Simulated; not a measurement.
In DFT-PBE with PAW potentials, SnTeO3 in the trigonal phase (R3c; Sn on 6a, Te on 6a, O on 18b) relaxes to a = 5.525 Å, c = 30.077 Å. Sn has 3 nearest neighbours from 2.11 Å (trigonal pyramidal); Te has 3 nearest neighbours from 1.88 Å (trigonal pyramidal). Against the elements it lies at -100 kJ/mol of atoms, with no fitted shifts.

The Kohn–Sham gap is 2.70 eV (indirect). The valence maximum lies at Γ and the conduction minimum at F (3 equivalent valleys). Electrons at the band edge weigh 0.68, 4.0, 6.3 mₑ (principal values). The hole mass is 0.58, 0.58, 1.8 mₑ (principal values).

The start of the workflow was typed in or built on a structure type; neither database checked (COD, Materials Project) lists it. Its standing as an ambient phase is unchecked. Symmetry was held in the PBE relaxation; its stability against distortions is not shown here. The volume moved by 110 % from the start of the relaxation. The references are the lowest solids computed at this level, not always the standard phases (solids in place of the gases). Scalar-relativistic: spin–orbit coupling is off unless named, which matters more the heavier the elements.

Potentials: the earlier of the program's two PAW sets.
